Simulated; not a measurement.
**ScPd (Pm-3m)**

These are results of DFT r2SCAN, scalar-relativistic, plane waves, PAW, not measurements.

Plane waves to 500 eV, a k mesh through Γ of 12×12×12 on the computed 2-atom cell and Gaussian smearing (0.10 eV); no spin polarisation.

The structure is relaxed at this level of theory with its symmetry kept. Whether it is the stable form of this composition wasn't checked.

The structure is cubic, space group Pm-3m (No. 221). The conventional cell has a = 3.296 Å, b = 3.296 Å, c = 3.296 Å, α = 90.00°, β = 90.00°, γ = 90.00°. Sc (site symmetry m-3m) is surrounded by 8 Pd at 2.85 Å. Pd (site symmetry m-3m) has 8 Sc at 2.85 Å as nearest neighbours.

| Property | Result |
| --- | --- |
| Volume per atom | 17.90 Å³ |
| Generalised Kohn–Sham band gap | none (metal) |
| Density of states at the Fermi level | 1.25 states/eV per cell |
| Löwdin character within 0.5 eV of the Fermi level | Sc 3d 61 %, Pd 4d 13 %, unprojected 19 % |
| Bulk modulus | 121 GPa |
| Its pressure derivative | 4.4 |
| Bader charges (e) | Sc (1 in the cell) 1.60, Pd (1 in the cell) -1.60 |

Wall time of the runs with 2 atoms in the input, where recorded: r2SCAN single point (8 runs), 6.3 to 31 s each; r2SCAN cell relaxation, 33 s. They ran on one thread of Arm Neoverse V1. Each time covers all that its run computed. The hosts were shared with other jobs. The program was a development build.
